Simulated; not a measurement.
Input, command and steps of a relaxation.

```yaml
crystal:
  lattice:
    - [3.2053834789, -3.2440753956, 0.0]
    - [3.2053834789, 3.2440753956, 0.0]
    - [0.0, 0.0, 4.5668552998]
  atoms:
    - { symbol: Cs, position: [0.0, 0.0, 0.5] }
    - { symbol: In, position: [0.5, 0.5, 0.0] }
    - { symbol: F, position: [0.0, 0.0, 0.0] }
    - { symbol: F, position: [0.0, 0.5, 0.5] }
    - { symbol: F, position: [0.5, 0.0, 0.5] }
basis:
  ecutwfc: 420
kpoints:
  mp_grid: { grid: [4, 4, 4] }
hamiltonian:
  xc: pbe
scf:
  occupations: { method: gaussian, width: 0.1 }
  lower_state_search: "off"
output:
  forces: true
  stress: true
  eigenvalues: true
relax:
  adjacent_minimum: "off"
  f_tol: 0.04
  max_steps: 70
  cell: { stress_tol: 0.4 }
```

```bash
dft run input.yaml --threads 1 --pin off --max-ram 2560MiB --backend cpu --events-out ev --progress --plain --runs-dir out
```

Theory: DFT PBE, scalar-relativistic, plane waves, PAW.

Of 10 frames 10 are shown, positions in Å and forces in eV/Å; the SCF threshold varies from step to step. Steps run on the plane waves of an earlier cell, with a Pulay correction in the pressure. The basis is chosen afresh for the last frame, the zero of the energies, and at times for earlier ones too; energy and pressure step there, also at an unchanged geometry. Here that happened at steps 5 (-57 meV/atom, 3.4 GPa), 8 (-10 meV/atom, 0.2 GPa); the frames before carry an error of that size.

```xyz
5
Lattice="3.2054 -3.2441 0.0000 3.2054 3.2441 0.0000 0.0000 0.0000 4.5669" Properties=species:S:1:pos:R:3:forces:R:3 pbc="T T T" step=1 free_energy_over_end_meV_per_atom=378.98 pressure_GPa=20.44
Cs    0.0000    0.0000    2.2834    0.0000    0.0000    0.0000
In    3.2054    0.0000    0.0000    0.0000    0.0000    0.0000
F     0.0000    0.0000    0.0000    0.0000    0.0000    0.0000
F     1.6027    1.6220    2.2834    0.0000    0.0000    0.0000
F     1.6027   -1.6220    2.2834    0.0000    0.0000    0.0000
5
Lattice="3.3577 -3.4023 0.0000 3.3577 3.4023 0.0000 0.0000 0.0000 4.7872" Properties=species:S:1:pos:R:3:forces:R:3 pbc="T T T" step=2 free_energy_over_end_meV_per_atom=143.57 pressure_GPa=7.61
Cs    0.0000    0.0000    2.3936    0.0000    0.0000    0.0000
In    3.3577    0.0000    0.0000    0.0000    0.0000    0.0000
F     0.0000    0.0000    0.0000    0.0000    0.0000    0.0000
F     1.6789    1.7012    2.3936    0.0000    0.0000    0.0000
F     1.6789   -1.7012    2.3936    0.0000    0.0000    0.0000
5
Lattice="3.4611 -3.5141 0.0000 3.4611 3.5141 0.0000 0.0000 0.0000 4.9394" Properties=species:S:1:pos:R:3:forces:R:3 pbc="T T T" step=3 free_energy_over_end_meV_per_atom=89.54 pressure_GPa=1.31
Cs    0.0000    0.0000    2.4697    0.0000    0.0000    0.0000
In    3.4611    0.0000    0.0000    0.0000    0.0000    0.0000
F     0.0000    0.0000    0.0000    0.0000    0.0000    0.0000
F     1.7306    1.7571    2.4697    0.0000    0.0000    0.0000
F     1.7306   -1.7571    2.4697    0.0000    0.0000    0.0000
5
Lattice="3.4836 -3.5400 0.0000 3.4836 3.5400 0.0000 0.0000 0.0000 4.9731" Properties=species:S:1:pos:R:3:forces:R:3 pbc="T T T" step=4 free_energy_over_end_meV_per_atom=88.30 pressure_GPa=0.05
Cs    0.0000    0.0000    2.4866    0.0000    0.0000    0.0000
In    3.4836    0.0000    0.0000    0.0000    0.0000    0.0000
F     0.0000    0.0000    0.0000    0.0000    0.0000    0.0000
F     1.7418    1.7700    2.4866    0.0000    0.0000    0.0000
F     1.7418   -1.7700    2.4866    0.0000    0.0000    0.0000
5
Lattice="3.4836 -3.5400 0.0000 3.4836 3.5400 0.0000 0.0000 0.0000 4.9731" Properties=species:S:1:pos:R:3:forces:R:3 pbc="T T T" step=5 free_energy_over_end_meV_per_atom=31.03 pressure_GPa=3.40
Cs    0.0000    0.0000    2.4866    0.0000    0.0000    0.0000
In    3.4836    0.0000    0.0000    0.0000    0.0000    0.0000
F     0.0000    0.0000    0.0000    0.0000    0.0000    0.0000
F     1.7418    1.7700    2.4866    0.0000    0.0000    0.0000
F     1.7418   -1.7700    2.4866    0.0000    0.0000    0.0000
5
Lattice="3.5456 -3.6107 0.0000 3.5456 3.6107 0.0000 0.0000 0.0000 5.0660" Properties=species:S:1:pos:R:3:forces:R:3 pbc="T T T" step=6 free_energy_over_end_meV_per_atom=13.04 pressure_GPa=1.56
Cs    0.0000    0.0000    2.5330    0.0000    0.0000    0.0000
In    3.5456    0.0000    0.0000    0.0000    0.0000    0.0000
F     0.0000    0.0000    0.0000    0.0000    0.0000    0.0000
F     1.7728    1.8054    2.5330    0.0000    0.0000    0.0000
F     1.7728   -1.8054    2.5330    0.0000    0.0000    0.0000
5
Lattice="3.6016 -3.6760 0.0000 3.6016 3.6760 0.0000 0.0000 0.0000 5.1506" Properties=species:S:1:pos:R:3:forces:R:3 pbc="T T T" step=7 free_energy_over_end_meV_per_atom=10.83 pressure_GPa=0.21
Cs    0.0000    0.0000    2.5753    0.0000    0.0000    0.0000
In    3.6016    0.0000    0.0000    0.0000    0.0000    0.0000
F     0.0000    0.0000    0.0000    0.0000    0.0000    0.0000
F     1.8008    1.8380    2.5753    0.0000    0.0000    0.0000
F     1.8008   -1.8380    2.5753    0.0000    0.0000    0.0000
5
Lattice="3.6016 -3.6760 0.0000 3.6016 3.6760 0.0000 0.0000 0.0000 5.1506" Properties=species:S:1:pos:R:3:forces:R:3 pbc="T T T" step=8 free_energy_over_end_meV_per_atom=0.80 pressure_GPa=0.44
Cs    0.0000    0.0000    2.5753    0.0000    0.0000    0.0000
In    3.6016    0.0000    0.0000    0.0000    0.0000    0.0000
F     0.0000    0.0000    0.0000    0.0000    0.0000    0.0000
F     1.8008    1.8380    2.5753    0.0000    0.0000    0.0000
F     1.8008   -1.8380    2.5753    0.0000    0.0000    0.0000
5
Lattice="3.6194 -3.6989 0.0000 3.6194 3.6989 0.0000 0.0000 0.0000 5.1791" Properties=species:S:1:pos:R:3:forces:R:3 pbc="T T T" step=9 free_energy_over_end_meV_per_atom=0.91 pressure_GPa=0.09
Cs    0.0000    0.0000    2.5895    0.0000    0.0000    0.0000
In    3.6194    0.0000    0.0000    0.0000    0.0000    0.0000
F     0.0000    0.0000    0.0000    0.0000    0.0000    0.0000
F     1.8097    1.8494    2.5895    0.0000    0.0000    0.0000
F     1.8097   -1.8494    2.5895    0.0000    0.0000    0.0000
5
Lattice="3.6194 -3.6989 0.0000 3.6194 3.6989 0.0000 0.0000 0.0000 5.1791" Properties=species:S:1:pos:R:3:forces:R:3 pbc="T T T" step=10 free_energy_over_end_meV_per_atom=0.00 pressure_GPa=0.10
Cs    0.0000    0.0000    2.5895    0.0000    0.0000    0.0000
In    3.6194    0.0000    0.0000    0.0000    0.0000    0.0000
F     0.0000    0.0000    0.0000    0.0000    0.0000    0.0000
F     1.8097    1.8494    2.5895    0.0000    0.0000    0.0000
F     1.8097   -1.8494    2.5895    0.0000    0.0000    0.0000
```

The start puts this composition into another compound's structure type, which needn't suit it. The cell swells from 19.0 to 27.7 Å³ an atom, so the end can be far from any stable crystal. At the end the space group is Cmmm (tolerance 0.05 Å).

The run took 49 s on 1 thread of Arm Neoverse V1 (shared host), peak memory 0.42 GiB.

The k mesh is coarse. 